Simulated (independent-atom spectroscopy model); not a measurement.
# Ion backscattering of Sr₃BiN

Material: Sr₃BiN, density 5.624 g/cm³ (from a DFT-relaxed cell). Calculated for a thin film: kinematic factor at the mean atomic weight, Rutherford cross section in the laboratory frame with L'Ecuyer screening, area = atoms × cross section. Energy loss, isotope splitting and nuclear resonances are left out, resolution is ideal, and atoms about as light as the ion give no peak.

Conditions: 2 MeV ⁴He ions, scattering angle 160°.

```csv
energy (keV),assignment,relative intensity,kinematic factor,cross section (b/sr)
639,N,0.62,0.3194,0.0574
1675,Sr,63.4,0.8375,1.97
1857,Bi,100.0,0.9284,9.31
```

Q: How do the shares of the listed intensity compare with the atomic fractions?

A: Bi: 61.0 % of the intensity, 20.0 % of the atoms; Sr: 38.7 % of the intensity, 60.0 % of the atoms; N: 0.4 % of the intensity, 20.0 % of the atoms. The Rutherford cross section grows roughly as Z².
